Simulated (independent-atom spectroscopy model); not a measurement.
Simulated: angle-resolved photoelectron peak ratio of a uniform film on a substrate, with effective attenuation lengths from TPP-2M inelastic mean free paths (nominal band gaps) corrected for elastic scattering by the single-scattering albedo, Dirac-Hartree-Slater cross sections, magic-angle geometry in the dipole approximation. Angles are from the surface normal. Film VO₂ (4.44 g/cm³) on Si (2.33 g/cm³), photon energy 5414.7 eV, peaks V 2s (film) and Si 1s (substrate).

Attenuation lengths: 6.87 nm for the film peak in the film, 5.32 nm for the substrate peak in the film and 6.42 nm in the substrate.

Question: The model is R = R∞·[1 − exp(−d/(L_f cos θ))]/exp(−d/(L_s cos θ)), with L_f and L_s the lengths of the film and substrate peaks in the film, and R∞ = 0.2507 the ratio of the two bulk signals. How thick is the film?

```
emission angle (°)  film/substrate ratio
                 0                0.0333
                10                0.0339
                20                0.0357
                30                0.0391
                40                0.0448
                45                0.0491
                50                0.0548
                55                0.0625
```

Answer: d = 0.83 nm. At normal emission 1 − exp(−d/L_f) = 0.114 and exp(−d/L_s) = 0.856, which gives R ≈ 0.0333.
